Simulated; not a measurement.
Input:

Ta2GeB2:
```cif
data_B2GeTa2
_chemical_formula_sum 'Ta2 Ge1 B2'
_space_group_name_H-M_alt 'P 1'
_space_group_IT_number 1
_cell_length_a 3.17392
_cell_length_b 3.17392
_cell_length_c 6.99366
_cell_angle_alpha 90.000
_cell_angle_beta 90.000
_cell_angle_gamma 120.000
loop_
_space_group_symop_operation_xyz
  'x, y, z'
loop_
_atom_site_label
_atom_site_type_symbol
_atom_site_fract_x
_atom_site_fract_y
_atom_site_fract_z
_atom_site_occupancy
Ta1 Ta 0.33333 0.66667 0.72153 1
Ta2 Ta 0.33333 0.66667 0.27847 1
Ge1 Ge 0.00000 0.00000 0.00000 1
B1 B 0.00000 0.00000 0.50000 1
B2 B 0.66667 0.33333 0.50000 1
```

This is the r²SCAN-relaxed structure.

All from r²SCAN (plane waves, PAW), unless another level is named. Predict the electronic character.

metallic (no gap).

Predict the density of states at the Fermi level.

0.32 states/eV per atom (mean over ±0.08 eV).

Give the gap with spin–orbit coupling.

none (metallic).

Space group P-6m2. The start of the workflow was typed in or built on a structure type; neither database checked (COD, Materials Project) lists it. Whether it is the stable phase at ambient conditions was not checked. Symmetry was held in the r²SCAN relaxation; whether a distortion lowers the energy is not shown. No spin polarisation was allowed. Spin–orbit coupling is left out wherever it is not named.

Potentials: the earlier of the program's two PAW sets. The files were generated under PBE; for other functionals the program regenerates the frozen cores, and for LDA and PBEsol the local potential too.
